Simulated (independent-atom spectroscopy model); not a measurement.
Model calculation of the refractive index n = 1 − δ + i β from Henke atomic scattering factors, independent atoms; the tables cover 30 eV to 30 keV.

The intended calculation: Li₃Ni₂O₂F₃, density 4.2 g/cm³, photon energy 9251.7 eV.

Task: This was typed. What does the program do?

```yaml
formula: Li3Ni2O2F3
density: 0.42   # g/cm3
photon_energy: 9251.7   # eV
```

Result: It runs and returns δ = 9.469e-07, β = 6.048e-08. The density was typed ten times too small, and δ and β scale with it. The sound input gives δ = 9.469e-06 and β = 6.048e-07.
